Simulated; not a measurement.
The relaxation started from an entry of Materials Project.

A relaxed structure of AlPt3. Space group P4/mbm (No. 127). Calculation: PBEsol (plane waves to 420 eV, PAW, scalar-relativistic).

Space group P4/mbm (No. 127); a = b = 5.4487 Å, c = 7.8467 Å, α = β = γ = 90.00°

| atom | site | symmetry | x | y | z |
|---|---|---|---|---|---|
| Al | 4f | 2.mm | 0.0000 | 0.5000 | 0.2384 |
| Pt | 4g | m.2m | 0.2637 | 0.2363 | 0.0000 |
| Pt | 4e | 4.. | 0.0000 | 0.0000 | 0.2534 |
| Pt | 4h | m.2m | 0.1953 | 0.3047 | 0.5000 |

For AlPt3, the volume per atom is 14.56 Å³, the band gap comes out as zero (metallic) and the density of states at the Fermi level is about 0.52 states/eV/atom (0.05 eV Fermi–Dirac broadening, 7×7×5 k-mesh). The shortest distances comes out as Al–Pt 2.55 Å; Pt–Pt 2.73 Å and the k-mesh comes out as 7×7×5.

Band energies at high-symmetry points (eV from the Fermi level; labels of this space group; no spin-orbit coupling), from −5 eV up to 5.0 eV:

```tsv
point	energies
Γ	-4.90 -4.66 -4.63 -4.61 -4.61 -4.06 -4.06 -4.00 -3.88 -3.88 -3.88 -3.47 -3.41 -3.41 -3.40 -2.92 -2.70 -2.70 -2.68 -2.60 -2.60 -2.60 -2.52 -2.48 -2.45 -2.37 -2.29 -2.20 -2.20 -2.12 -2.08 -2.08 -1.95 -1.95 -1.92 -1.92 -1.42 -1.34 -1.02 -1.02 -0.60 -0.60 -0.52 -0.28 -0.15 0.13 0.55 0.55 0.61 1.18 1.18 1.24 1.76 1.76 3.69 4.29 4.48 4.48
X	-4.92 -4.92 -4.67 -4.67 -4.45 -4.45 -4.41 -4.41 -4.22 -4.22 -4.08 -4.08 -3.95 -3.95 -3.72 -3.72 -3.38 -3.38 -3.22 -3.22 -2.59 -2.59 -2.56 -2.56 -2.32 -2.32 -2.06 -2.06 -1.95 -1.95 -1.93 -1.93 -1.70 -1.70 -1.64 -1.64 -1.39 -1.39 -1.09 -1.09 -1.04 -1.04 -0.52 -0.52 -0.26 -0.26 0.09 0.09 1.54 1.54 2.28 2.28 2.76 2.76 3.77 3.77 4.12 4.12 4.32 4.32
M	-4.74 -4.74 -4.63 -4.63 -4.59 -4.59 -4.49 -4.49 -4.31 -4.31 -4.01 -4.01 -3.65 -3.65 -3.54 -3.54 -3.37 -3.37 -3.26 -3.26 -3.08 -3.08 -2.90 -2.90 -2.86 -2.86 -2.55 -2.55 -2.47 -2.47 -2.36 -2.36 -2.25 -2.25 -1.99 -1.99 -1.70 -1.70 -1.61 -1.61 -1.06 -1.06 -0.88 -0.88 -0.34 -0.34 0.49 0.49 1.43 1.43 1.55 1.55 4.35 4.35
Z	-4.76 -4.41 -4.41 -4.22 -4.22 -4.16 -4.09 -3.60 -3.57 -3.57 -3.48 -3.48 -3.47 -3.28 -3.28 -3.26 -3.23 -3.00 -2.95 -2.95 -2.89 -2.74 -2.56 -2.40 -2.22 -2.22 -1.94 -1.92 -1.92 -1.89 -1.81 -1.63 -1.52 -1.48 -1.29 -1.17 -1.17 -1.06 -1.05 -0.85 -0.85 -0.63 -0.63 -0.61 -0.60 0.64 0.66 0.86 0.86 1.10 1.10 2.57 2.57 3.45 3.45 4.53 4.88
R	-4.94 -4.94 -4.83 -4.83 -4.64 -4.64 -4.52 -4.52 -4.17 -4.17 -4.04 -4.04 -3.84 -3.84 -3.78 -3.78 -3.48 -3.48 -3.21 -3.21 -2.69 -2.69 -2.45 -2.45 -2.39 -2.39 -2.20 -2.20 -2.06 -2.06 -1.91 -1.91 -1.91 -1.91 -1.86 -1.86 -1.59 -1.59 -1.37 -1.37 -0.45 -0.45 -0.18 -0.18 0.59 0.59 0.80 0.80 1.68 1.68 1.78 1.78 2.09 2.09 2.32 2.32
A	-4.53 -4.53 -4.46 -4.46 -4.40 -4.40 -4.27 -4.27 -3.85 -3.85 -3.68 -3.68 -3.37 -3.37 -3.17 -3.17 -3.07 -3.07 -3.01 -3.01 -2.80 -2.80 -2.23 -2.23 -2.21 -2.21 -2.11 -2.11 -1.73 -1.73 -1.53 -1.53 -1.35 -1.35 -1.30 -1.30 -1.29 -1.29 -0.68 -0.68 -0.60 -0.60 -0.40 -0.40 2.50 2.50 2.56 2.56 2.66 2.66 2.68 2.68
```

No spin polarisation in the result.

The run could not lose the symmetry of its start.
